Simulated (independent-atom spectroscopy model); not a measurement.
Ba₃SiO₅: electron backscattering and penetration

Material: Ba₃SiO₅, density 5.665 g/cm³ (from a DFT-relaxed cell). Simulated by single-scattering Monte Carlo in a thick homogeneous target (6000 tracks per energy, so values carry statistical noise): Dirac partial-wave elastic cross sections of free atoms and continuous slowing down by the Joy-Luo formula, without straggling or secondary electrons. Tracks are followed down to 3 % of the beam energy or 100 eV, whichever is larger.

Beam tilt 0° from the normal.

```tsv
beam (keV)	backscatter coefficient	mean exit energy / beam energy	depth holding 99 % of tracks (nm)	median deposition depth (nm)	radius holding 90 % of exits (nm)
3	0.34	0.71	90	27	43
20	0.37	0.71	1700	500	900
30	0.35	0.73	3200	970	1700
```

Run: 2.2 s of CPU time on 1 thread of Intel(R) Xeon(R) Processor @ 2.60GHz (shared host), peak memory 0.87 GiB.
